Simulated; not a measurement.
SiGe in space group Pmma (No. 51; Si on 2e, Si on 2f, Ge on 2e, Ge on 2f) under volume change, DFT-r²SCAN with PAW potentials, shape and atoms relaxed at each volume.

| V (Å³/atom) | E − E(relaxed) (meV/atom) | P (GPa) | gap on the k-mesh (eV) |
|---|---|---|---|
| 19.468 | 54.2 | 9.81 | 0.39 |
| 20.110 | 22.7 | 6.00 | 0.45 |
| 20.752 | 5.4 | 2.76 | 0.51 |
| 21.393 | 0.0 | 0.00 | 0.56 |
| 22.035 | 4.8 | -2.33 | 0.61 |
| 22.677 | 18.2 | -4.31 | 0.65 |
| 23.319 | 38.9 | -5.98 | 0.69 |

What does a third-order Birch–Murnaghan fit give for V₀, B₀ and B′?

V₀ = 21.39 Å³/atom, B₀ = 84.2 GPa, B′ = 4.5.

How does the gap respond to pressure near equilibrium?

dE_g/d ln V ≈ 1.6 eV, so dE_g/dP = −(dE_g/d ln V)/B₀ ≈ -19 meV/GPa (for the gap sampled on this mesh).

The start of the workflow was typed in or built on a structure type; neither database checked (COD, Materials Project) lists it. Its standing as an ambient phase is unchecked. Symmetry was held in the r²SCAN relaxation; its stability against distortions is not shown here. Scalar-relativistic: spin–orbit coupling is off unless named, which matters more the heavier the elements.

Potentials: the later of the program's two PAW sets.
